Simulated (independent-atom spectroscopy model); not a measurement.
LiNdSn₂: ion backscattering

Material: LiNdSn₂, density 6.555 g/cm³ (from a DFT-relaxed cell). Simulated ion backscattering from a thin film (Rutherford cross sections with L'Ecuyer screening, mean atomic weights, no energy loss or resonances); ideal resolution, and atoms about as light as the ion give no peak.

Conditions: 2 MeV ⁴He ions, scattering angle 160°.

```tsv
energy (keV)	assignment	relative intensity	kinematic factor	cross section (b/sr)
155	Li	0.084	0.0773	0.00575
1755	Sn	100.0	0.8773	3.40
1796	Nd	71.9	0.8979	4.89
```
